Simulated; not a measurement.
The start is a generated cell, AlNi3 placed in the AFLOW prototype A3B_hP4_191_bc_a (as in Li3N). Cell shape, volume and atoms are optimised at zero target pressure with PBE (plane waves to 420 eV, PAW, scalar-relativistic). The first steps use a coarse 10×10×9 k-mesh.

The start:
```
CELL_PARAMETERS angstrom
      3.63077     0.00000     0.00000
     -1.81538     3.14434     0.00000
      0.00000     0.00000     3.84508
ATOMIC_POSITIONS crystal
  Ni 0.00000 0.00000 0.50000
  Ni 0.33333 0.66667 0.00000
  Ni 0.66667 0.33333 0.00000
  Al 0.00000 0.00000 0.00000
```
Spin-polarised start, with parallel moments on Ni.

**Question.** How large is the pressure on the unrelaxed cell, and of which sign?

**Answer.** +83.6 GPa (positive: the cell is compressed).

**Question.** By how much does the energy per atom fall from start to end?

**Answer.** 0.98 eV/atom.

**Question.** What band gap does the relaxed structure have at this level?

**Answer.** No gap (metallic).

The space group stays P6/mmm (No. 191) (the run could not lower it); the end is AFLOW prototype A3B_hP4_191_bc_a (as in Li3N), with 4 atoms in the primitive cell. Final values are on a 13×13×11 k-mesh of the relaxed cell. No spin polarisation in the result: the starting moments vanished. A magnetic state may lie lower.

The run could not lower the symmetry of its start; a shaken copy of this end point relaxes with PBE to Pmma (No. 51), 1.03 eV/atom lower.

The relaxed structure here is a generated cell of AlNi3: the first start was made by placing the elements on the sites of a structure type, and the end was not matched to a known phase here, so it may be hypothetical. Known forms of AlNi3 include space group No. 221.
